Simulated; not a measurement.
TlBr:
```yaml
crystal:
  lattice:
    - [2.39576, 1.38319, 3.91409]
    - [-2.39576, 1.38319, 3.91409]
    - [0.00000, -2.76639, 3.91409]
  atoms:
    - { symbol: Tl, position: [0.00000, 0.00000, 0.00000] }
    - { symbol: Br, position: [0.50000, 0.50000, 0.50000] }
```

Relaxed with PBE+D3(BJ). Special points in fractions of this cell's reciprocal vectors: Γ (0.000, 0.000, 0.000); T (0.500, 0.500, 0.500); H2 (0.750, 0.250, 0.500); H0 (0.500, -0.250, 0.250); L (0.500, 0.000, 0.000); S0 (0.375, -0.375, 0.000); S2 (0.625, 0.000, 0.375); F (0.500, 0.000, 0.500).

### Question
List the band energies nearest the valence-band maximum at these points for PBE+D3(BJ) with spin–orbit coupling (plane waves, PAW).

### Answer
In eV from the valence-band maximum; about four levels below and three above (degenerate sets whole), none deeper than 8.9 eV; points with the same levels are listed once.

```tsv
k	below	above
Γ	-1.29 -1.29 -1.29 -1.29	4.65 4.65 6.65 6.65 6.65 6.65
T	-1.17 -1.17 0.00 0.00	2.05 2.05 3.79 3.79
H2	-2.29 -2.29 -0.76 -0.76	3.56 3.56 4.97 4.97
S0	-1.76 -1.76 -1.19 -1.19	3.77 3.77 4.90 4.90
F	-2.12 -2.12 -1.77 -1.77	4.62 4.62 5.58 5.58
```

Space group Fm-3m (rock salt). The cell is a constructed one: a structure type filled with these elements; the Crystallography Open Database copy checked does not list it. COD files the formula under space group No. 221, so this cell is another polymorph or a model. Its standing as an ambient phase is unchecked. The cell was relaxed with PBE+D3(BJ) under the symmetry of its start; phonons on a q-mesh show no instability. Point labels and valley counts follow the cell and symmetry of the run, lower than the named group.

Potentials: the later of the program's two PAW sets.
